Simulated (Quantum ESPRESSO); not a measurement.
Li$_{2}$SnF$_{6}$ (changed cell): field gradients at the nuclei

```xyz
9
Lattice="4.9095 0.0000 0.0000 -2.4548 4.2518 0.0000 0.0000 0.0000 4.5380" Properties=species:S:1:pos:R:3 pbc="T T T"
Li     2.4548     1.4173     2.2690
Li     0.0000     2.8345     2.2690
Sn     0.0000     0.0000     0.0000
F      0.8063     1.3965     1.1175
F      1.6485     2.8552     3.4206
F      3.2969     0.0000     1.1175
F      1.6126     0.0000     3.4206
F     -1.6485     2.8552     1.1175
F     -0.8063     1.3965     3.4206
```
The cell was made here from a computed Materials Project entry: F4 and its equivalents moved by 0.04 Å along (-0.04, -0.07, -1.00), space group kept. The parent is Li2SnF6 in P-31m; whether this form has been observed was not checked. Stability against distortions was not tested.

Convention: |Vzz| is the largest principal value, η_Q = (Vxx − Vyy)/Vzz, |C_Q| = |eQVzz/h|. Cores are frozen. Against all-electron runs on small test molecules, this scheme's |Vzz| missed by −6 to +4 % (−29 % in KF) on F.

Quadrupole moments taken as inputs (sizes, barn, from the tables of PySCF and pymatgen): ⁷Li 0.0401.

Question: What do the calculations give at each independent site (field gradients by PBE PAW (JTH datasets; density from pw.x of a modified build of Quantum ESPRESSO, gradients reconstructed from it by a script), 22.5 Ha, k-mesh 5×5×5 through Γ)?

Answer: 
```json
[
 {"site": "Li (atoms 1, 2)", "site symmetry": "32", "Vzz (a.u.)": "under 0.02", "η_Q": "–", "∣C_Q∣ (MHz)": "under 0.19 (⁷Li)"},
 {"site": "Sn (atom 3)", "site symmetry": "-3m", "Vzz (a.u.)": "under 0.02", "η_Q": "–", "∣C_Q∣ (MHz)": "–"},
 {"site": "F (atoms 4, 5, 6, 7, 8, 9)", "site symmetry": "m", "Vzz (a.u.)": "1.262", "η_Q": "0.19", "∣C_Q∣ (MHz)": "–"}
]
```
